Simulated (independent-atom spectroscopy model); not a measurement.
**Simulated characterisation of InHO₂**

Density 6.26 g/cm³ (from a cell in the Crystallography Open Database); formula mass 148 g/mol; mass fractions In 77.7 %, H 0.7 %, O 21.6 %.

**Electron mean free paths.** Calculated: TPP-2M for λ, Dirac partial waves of free atoms for elastic scattering, and the effective attenuation length L = λ(1 − 0.738 ω), ω being the single-scattering albedo. The TPP-2M gap parameter is set to 0, which shortens the paths if the solid is an insulator. Both formulas are extrapolated above 2 keV.

TPP-2M valence count per formula unit: 16; free-electron plasmon energy 23.7 eV.

```tsv
energy (eV)	inelastic λ (nm)	elastic (nm)	transport (nm)	albedo	attenuation length (nm)
100	0.487	0.336	0.640	0.432	0.331
231	0.684	0.489	1.37	0.333	0.516
300	0.796	0.553	1.68	0.322	0.607
500	1.11	0.727	2.69	0.292	0.870
1280	2.21	1.25	7.97	0.217	1.86
1400	2.37	1.31	8.92	0.210	2.00
2000	3.13	1.63	14.3	0.180	2.72
5000	6.60	2.91	52.6	0.111	6.06
```

**X-ray optical constants.** Computed refractive index n = 1 − δ + iβ (Henke tables, independent atoms, no near-edge structure). The attenuation length counts photoabsorption alone, and no critical angle is given where β exceeds 0.3 δ.

```
hν (eV)          δ          β  attenuation length (μm)  critical angle (°)
  91.84  7.342e-02  5.818e-02                   0.0185                   –
    409  2.687e-03  6.287e-04                    0.384                4.20
    622  1.547e-03  1.431e-03                    0.111                   –
   1440  5.170e-04  1.299e-04                    0.528                1.84
 1486.7  4.861e-04  1.167e-04                    0.569                1.79
 2984.3  1.178e-04  1.054e-05                     3.14               0.879
 4510.8  5.303e-05  1.110e-05                     1.97               0.590
 6930.3  2.418e-05  2.366e-06                     6.02               0.398
12398.4  7.535e-06  2.722e-07                     29.2               0.222
  20500  2.718e-06  4.100e-08                      117               0.134
```

The total electron density is 1.68 per Å³.

**Photon attenuation.** Mixture-rule values, computed from tabulated elemental coefficients (Elam et al. 2002): photoabsorption, coherent and incoherent scattering.

```csv
hν (keV),μ/ρ (cm²/g),half-value layer (mm),photo (%),coherent (%),incoherent (%)
8.048,185.2,0.00598,98.6,1.4,0.0
20,16.06,0.0689,93.4,6.0,0.7
30,30.76,0.0360,97.9,1.8,0.4
40,14.60,0.0758,96.7,2.4,0.8
50,8.052,0.138,95.4,3.1,1.6
59.54,5.045,0.219,93.8,3.7,2.5
86.2,1.887,0.587,88.2,5.3,6.5
219,0.2347,4.72,48.4,7.9,43.8
322,0.1382,8.01,27.8,6.4,65.8
356,0.1242,8.91,23.5,5.9,70.6
```

**Photoelectron survey.** Simulated survey. Each area is atoms × Dirac-Hartree-Slater cross section × dipole angular factor (unpolarised light) × TPP-2M mean free path, with flat transmission and tabulated elemental binding energies, so there are no chemical shifts. The TPP-2M gap parameter is set to 0, which shortens the paths if the solid is an insulator. At this photon energy non-dipole terms are ignored and TPP-2M is extrapolated. Listed are full shells bound by more than 14 eV, with kinetic energy above 150 eV and area above 1 % of the strongest (a doublet is listed only if both partners pass the cuts on binding and kinetic energy, and then whole if its stronger partner passes 1 %); Auger lines and the 2s levels of N, O and F are left out, and shallow levels are bands in real solids.

Conditions: photon energy 9251.7 eV, 90° between source and analyser.

| binding energy (eV) | assignment | relative intensity |
| --- | --- | --- |
| 73.5 | In 4p | 6.5 |
| 122.9 | In 4s | 4.5 |
| 443.9 | In 3d5/2 | 4.3 |
| 451.4 | In 3d3/2 | 3.1 |
| 532.0 | O 1s | 5.3 |
| 665.3 | In 3p3/2 | 22.5 |
| 703.2 | In 3p1/2 | 12.9 |
| 827.2 | In 3s | 21.2 |
| 3730.0 | In 2p3/2 | 100.0 |
| 3938.0 | In 2p1/2 | 56.0 |
| 4238.0 | In 2s | 69.1 |
